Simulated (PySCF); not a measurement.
**Cl3NbO (SMILES [O]=[Nb]([Cl])([Cl])[Cl]): values from several kinds of calculation**

```tsv
quantity	value	level	conditions
dipole moment	1.00 D	PBE/def2-TZVP, PySCF	[1]
dipole moment	1.07 D	PBE0/def2-TZVP, PySCF	[2]
dipole moment	1.04 D	r2SCAN/def2-TZVP, PySCF	[1]
highest occupied level	-8.40 eV	PBE/def2-TZVP, PySCF	[1]
highest occupied level	-9.85 eV	PBE0/def2-TZVP, PySCF	[2]
highest occupied level	-8.79 eV	r2SCAN/def2-TZVP, PySCF	[1]
mean static polarisability	80.7 bohr³	PBE/def2-TZVP, PySCF	[1]
mean static polarisability	78.5 bohr³	PBE0/def2-TZVP, PySCF	[2]
mean static polarisability	78.7 bohr³	r2SCAN/def2-TZVP, PySCF	[1]
orbital gap	4.35 eV	PBE/def2-TZVP, PySCF	[1]
orbital gap	6.38 eV	PBE0/def2-TZVP, PySCF	[2]
orbital gap	4.76 eV	r2SCAN/def2-TZVP, PySCF	[1]
```

[1] gas phase, geometry PBE0-D3(BJ)/def2-SVP. [2] gas phase, geometry B3LYP-D3(BJ)/def2-SVP.

Read each number with its level of theory.
